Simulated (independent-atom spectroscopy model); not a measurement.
## CaFeF₄: electron backscattering and penetration

Material: CaFeF₄, density 3.497 g/cm³ (from a DFT-relaxed cell). Monte Carlo simulation with 6000 electron tracks, free-atom Dirac elastic cross sections and the Joy-Luo stopping power; no straggling, secondaries or channelling.

Beam tilt 60° from the normal.

```csv
beam (keV),backscatter coefficient,mean exit energy / beam energy,depth holding 99 % of tracks (nm),median deposition depth (nm),radius holding 90 % of exits (nm)
2,0.40,0.69,50,12,35
5,0.40,0.72,220,58,150
7,0.41,0.72,380,99,270
```

Run: 0.33 s of CPU time on 1 thread of Intel(R) Xeon(R) Processor @ 2.60GHz (shared host), peak memory 0.87 GiB.
